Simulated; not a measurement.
Problem. InAs (wurtzite, P6_3mc) is relaxed with HSE06 (plane waves, PAW). What lattice parameters of the conventional cell result?

Solution. a = 4.312 Å, c = 7.076 Å.

Problem. Is it a metal or does it have a gap at this level?

Solution. A gap of 0.40 eV, direct.

The starting cell was built by putting these elements on the sites of the wurtzite type; InAs is known in this form from nanowires. It is not the phase usual at ambient conditions (space group No. 216). Symmetry was held in the HSE06 relaxation; whether a distortion lowers the energy is not shown. The hybrid was solved on a coarse mesh, the path and, where they were found, the r²SCAN edge points; its band edges are the extreme levels among these. Spin–orbit coupling is left out wherever it is not named.

Potentials: the later of the program's two PAW sets.
